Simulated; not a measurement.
Question: Li (9R (Sm type), R-3m) is relaxed with DFT-LDA with PAW potentials. What lattice parameters of the conventional cell result?

Answer: a = 2.994 Å, c = 21.973 Å.

Question: Give the free coordinates with the occupied sites.

Answer: In one choice of origin and axes:

| atom | site | symmetry | x | y | z |
|---|---|---|---|---|---|
| Li | 6c | 3m | 0.0000 | 0.0000 | 0.2222 |
| Li | 3a | -3m | 0.0000 | 0.0000 | 0.0000 |

The workflow started from a Materials Project entry (that database holds measured and hypothetical structures alike); the Crystallography Open Database files this formula in space group No. 166, but the cells were not matched. It is not the phase usual at ambient conditions (space group No. 229). The cell was relaxed with LDA under the symmetry of its start; its stability against distortions is not shown here. Axis ratios of metals converge slowly with the k-mesh, so a and c are less sure than the volume.

Potentials: the earlier of the program's two PAW sets. The files were generated under PBE; for other functionals the program regenerates the frozen cores, and for LDA and PBEsol the local potential too.
